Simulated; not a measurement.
Property card for BaO2

BaO2:
```
CELL_PARAMETERS angstrom
     -1.88679     1.88679     3.37730
      1.88679    -1.88679     3.37730
      1.88679     1.88679    -3.37730
ATOMIC_POSITIONS crystal
  Ba 0.00000 0.00000 0.00000
  O  0.39124 0.39124 0.00000
  O  0.60876 0.60876 0.00000
```

Space group I4/mmm (No. 139), MoSi2 or CaC2 type; conventional cell a = 3.7736 Å, b = 3.7736 Å, c = 6.7546 Å, α = 90.00°, β = 90.00°, γ = 90.00°.

Method: the unnamed program at the PBEsol level (PAW). The cell and atoms are relaxed at this level. Other levels are named where they apply.

Cell and energy:

Volume per atom: 16.03 Å³
Density: 5.85 g/cm³
Formation energy from the elements (no fitted shifts): -1.94 eV/atom

Electronic structure:

- Band gap = 2.06 eV (direct)
- Valence-band maximum = at M
- Conduction-band minimum = at M
- Electron effective mass = 0.43, 0.43, 1.5 mₑ (principal values)
- Electron effective mass with spin–orbit coupling = 0.43, 0.43, 1.5 mₑ (principal values)
- HSE06 gap on the PBEsol cell = 3.78 eV
- Gap with spin–orbit coupling = 2.05 eV

Mechanics:

- Bulk modulus (Birch–Murnaghan fit) = 78.5 GPa
- Pressure derivative B′ = 5.1
- Elastic constants (relaxed ions, GPa) = C11 = 138, C12 = 71.1, C13 = 37.6, C33 = 147, C44 = 31.1, C66 = 52.2
- Mechanical stability = stable (all eigenvalues of C positive)
- Hill bulk and shear moduli = 79.3 and 39.8 GPa
- Young's modulus = 102 GPa
- Poisson's ratio = 0.28
- Debye temperature from the elastic constants = 344 K

Dielectric response:

- Electronic dielectric constant ε∞ (DFPT): 3.59 (xx = yy), 3.85 (zz)
- Born charges (a third of the trace): Ba +2.92, O -1.46 e

Charges:

* **Bader charges**: Ba +1.55, O -0.77 e

The workflow started from a Materials Project entry (that database holds measured and hypothetical structures alike); the Crystallography Open Database files this formula in space group No. 139, but the cells were not matched. Whether it is the stable phase at ambient conditions was not checked. Symmetry was held in the PBEsol relaxation; whether a distortion lowers the energy is not shown. The references are the lowest solids computed at this level, not always the standard phases (solids in place of the gases). Spin–orbit coupling is left out wherever it is not named.

Potentials: the later of the program's two PAW sets.
